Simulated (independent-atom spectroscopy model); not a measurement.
# HoBRh₃: electron backscattering and penetration

Material: HoBRh₃, density 11.248 g/cm³ (from a cell in the Crystallography Open Database). Monte Carlo simulation with 6000 electron tracks, free-atom Dirac elastic cross sections and the Joy-Luo stopping power; no straggling, secondaries or channelling.

Beam tilt 30° from the normal.

```tsv
beam (keV)	backscatter coefficient	mean exit energy / beam energy	depth holding 99 % of tracks (nm)	median deposition depth (nm)	radius holding 90 % of exits (nm)
2	0.41	0.72	27	7.4	13
30	0.46	0.77	1600	450	850
50	0.47	0.76	3700	1000	2000
```

Run: 2.3 s of CPU time on 1 thread of Intel(R) Xeon(R) Processor @ 2.60GHz (shared host), peak memory 0.87 GiB.
